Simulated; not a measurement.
**NMR crystallography of AlN with indium replacing Al: given against relaxed positions**

Start: a supercell of AlN (wurtzite type, P6_3mc) built from a COD entry (the entry's cell lengths or inner coordinates differ somewhat from later room-temperature determinations), with all atoms left at the host's positions.

```
In Al N
1.0
     6.22600    0.00000    0.00000
    -3.11300    5.39187    0.00000
     0.00000    0.00000    9.96200
In Al N
1 15 16
Direct
  0.16667 0.33333 0.00000
  0.16667 0.33333 0.50000
  0.16667 0.83333 0.00000
  0.16667 0.83333 0.50000
  0.66667 0.33333 0.00000
  0.66667 0.33333 0.50000
  0.66667 0.83333 0.00000
  0.66667 0.83333 0.50000
  0.33333 0.16667 0.25000
  0.33333 0.16667 0.75000
  0.33333 0.66667 0.25000
  0.33333 0.66667 0.75000
  0.83333 0.16667 0.25000
  0.83333 0.16667 0.75000
  0.83333 0.66667 0.25000
  0.83333 0.66667 0.75000
  0.16667 0.33333 0.19000
  0.16667 0.33333 0.69000
  0.16667 0.83333 0.19000
  0.16667 0.83333 0.69000
  0.66667 0.33333 0.19000
  0.66667 0.33333 0.69000
  0.66667 0.83333 0.19000
  0.66667 0.83333 0.69000
  0.33333 0.16667 0.44000
  0.33333 0.16667 0.94000
  0.33333 0.66667 0.44000
  0.33333 0.66667 0.94000
  0.83333 0.16667 0.44000
  0.83333 0.16667 0.94000
  0.83333 0.66667 0.44000
  0.83333 0.66667 0.94000
```

Sites (sets of like atoms) are named by element and the number of their first atom in this list.

Computed with an electronic-structure code: DFT, PBE, plane waves and PAW, scalar-relativistic, 420 eV cutoff, Γ-centred 4×4×2 k-points, Fermi–Dirac smearing 0.01 eV.

The largest force at the start is 6.1 eV/Å. Relaxing the ions at fixed cell moves them by 0.240 Å at most (atom 17, N) and 0.072 Å rms.

| site | atom | moved (Å) | first shell before | first shell after | V_zz before (10²¹ V/m²) | η before |
| --- | --- | --- | --- | --- | --- | --- |
| In | 1 | 0.026 | 4 N at 1.89 Å | 4 N at 2.06–2.11 Å | 1.21 | 0.00 |
| Al2 | 2 | 0.017 | 4 N at 1.89 Å | 4 N at 1.89–1.91 Å | 0.27 | 0.00 |
| Al3 | 3 | 0.019 | 4 N at 1.89 Å | 4 N at 1.85–1.91 Å | 0.29 | 0.25 |
| Al4 | 4 | 0.011 | 4 N at 1.89 Å | 4 N at 1.88–1.89 Å | 0.24 | 0.01 |
| Al9 | 9 | 0.056 | 4 N at 1.89 Å | 4 N at 1.87–1.90 Å | 0.26 | 0.70 |
| N17 | 17 | 0.240 | 1 In at 1.89 Å, 3 Al at 1.89 Å | 3 Al at 1.87 Å, 1 In at 2.11 Å | 0.44 | 0.00 |
| N19 | 19 | 0.007 | 4 Al at 1.89 Å | 4 Al at 1.89–1.91 Å | 0.14 | 0.66 |
| N20 | 20 | 0.025 | 4 Al at 1.89 Å | 4 Al at 1.88 Å | -0.10 | 0.16 |
| N25 | 25 | 0.042 | 4 Al at 1.89 Å | 4 Al at 1.88–1.89 Å | -0.083 | 0.00 |
| N26 | 26 | 0.161 | 3 Al at 1.89 Å, 1 In at 1.89 Å | 3 Al at 1.85–1.87 Å, 1 In at 2.06 Å | 0.56 | 0.05 |

(1) How do the gradients change?

Results:

(1) 

```tsv
site	atom	V_zz after	η after	change of V_zz
In	1	4.18	0.00	+2.97
Al2	2	0.73	0.00	+0.46
Al3	3	1.15	0.70	+0.86
Al4	4	0.13	0.50	-0.11
Al9	9	-0.64	0.26	–
N17	17	1.84	0.00	+1.40
N19	19	-0.31	0.34	–
N20	20	-0.46	0.46	-0.36
N25	25	-0.65	0.19	-0.57
N26	26	1.81	0.08	+1.25
```

The largest change of V_zz along a kept axis is on In, from 1.21 to 4.18. Small gradients that grow severalfold: N17 (0.44 to 1.84), Al3 (0.29 to 1.15). Where |V_zz| stays above 0.1 and the axes keep their order, η moves most on Al4, from 0.01 to 0.50. On N20 V_xx and V_yy change places (or their axes turn by over 50°), so the two values of η hide a larger change. On Al9, N19 the largest principal value lies along another axis in the second run, so the two V_zz can't be compared directly. The table leaves out 6 of the 16 sites, with |V_zz| up to 0.57; their tensors move by 0.42 at most along any direction. The statements above cover all sites. The host's own positions weren't relaxed first, so part of the change far from the defect can be the host's relaxation.

The defect repeats with the cell of 32 atoms, so it feels its images: sites between two images don't show the values beside a lone defect, and zeros or small values of η there can come from the images' arrangement. Al and N carry a gradient in the pure host already, so the values there aren't the defect's effect alone. Without spin–orbit coupling (the program notes it for In) the gradients can shift by some per cent, and by up to a factor of two, as the program warns.
Before: The cell keeps the host's lattice, where the PBE pressure is 12 GPa. The neighbours have not yet relaxed around the defect (largest force 6.1 eV/Å), so the values at and beside it are those of a strained start, not of the defect in a real crystal.
After: The relaxation keeps the site symmetry 3m of the start, so the impurity can move only along its axis; a start off the site could end lower. The cell keeps the host's lattice, where the PBE pressure is 9 GPa.

Time and hardware: of two timed runs behind this (inputs of 32 atoms), the shorter needed 37 s of wall time and the longer 1.8 min, on one thread of Arm Neoverse V2. Launch command: `dft run input.yaml --threads 1 --pin off --max-ram 3072MiB --backend cpu --events-out ev --progress --plain --runs-dir out`. The machines were shared with other jobs. The program was a development build.
